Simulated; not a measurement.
# AcAs (zincblende structure)

Level of theory: DFT, HSE06, scalar-relativistic, no spin polarisation; plane waves to 600 eV with PAW datasets, 4×4×4 k-mesh, Gaussian smearing of 0.05 eV. The datasets are the program's generated set soft_2.

```cif
data_structure
_symmetry_space_group_name_H-M 'F-43m'
_symmetry_Int_Tables_number 216
_cell_length_a 7.0430
_cell_length_b 7.0430
_cell_length_c 7.0430
_cell_angle_alpha 90.000
_cell_angle_beta 90.000
_cell_angle_gamma 90.000
_cell_volume 349.37
loop_
_atom_site_label
_atom_site_type_symbol
_atom_site_symmetry_multiplicity
_atom_site_Wyckoff_symbol
_atom_site_fract_x
_atom_site_fract_y
_atom_site_fract_z
_atom_site_occupancy
Ac1 Ac 4 a 0.00000 0.00000 0.00000 1
As1 As 4 d 0.25000 0.25000 0.75000 1
```

The structure was built from a prototype; whether the compound forms in it isn't claimed.

The cell above was scaled in volume, its shape and atoms being fixed by the lattice's symmetry. Energies are counted from the cell above.

The volume is at zero pressure for this level.

| V (Å³/atom) | ΔE (meV/atom) | P (GPa) | gap on the mesh (eV) |
| --- | --- | --- | --- |
| 41.92 | 8.2 | 1.7 | 1.78 |
| 42.80 | 1.7 | 0.7 | 1.77 |
| 43.67 | 0.0 | -0.1 | 1.76 |
| 44.54 | ? | ? | ? |
| 45.42 | 9.2 | -1.6 | 1.73 |

(1) Fill in the withheld row.

(2) What do the points give for the equilibrium volume, the bulk modulus and its pressure derivative (third-order Birch–Murnaghan)?

Answers:

(1) ΔE (meV/atom): 2.6, P (GPa): -0.9, gap on the mesh (eV): 1.74.

(2) V0 = 43.56 Å³/atom, B0 = 40 GPa, B0′ = 3.8.

B0·V0 = 40.3 GPa × 43.56 Å³ = 10.95 eV/atom sets the scale: near the minimum ΔE ≈ ½ B0 V0 x², with x = V/V0 − 1, and a pressure of 0.4 GPa squeezes the volume by about 1 %. At the ends of the curve: x = −3.8 % predicts 7.7 meV/atom and the run gives 8.2; x = +4.3 % predicts 9.9 meV/atom and the run gives 9.2. Compression costs more and expansion less than the parabola says, since the crystal stiffens as it shrinks; B0′ measures that.

These numbers lack spin–orbit coupling. Pressures of hybrids are less tightly converged.

Timing: 5 of the runs behind this (HSE06 single point; inputs of 2 atoms) needed 2.9 to 24 min of wall time each (median 3 min), on 4 threads of Arm Neoverse N1. Launch command: `dft run input.yaml --threads 4 --pin off --max-ram 6144MiB --backend cpu --events-out ev --progress --plain --runs-dir out`. The hosts were shared with other jobs. The program was a development build.
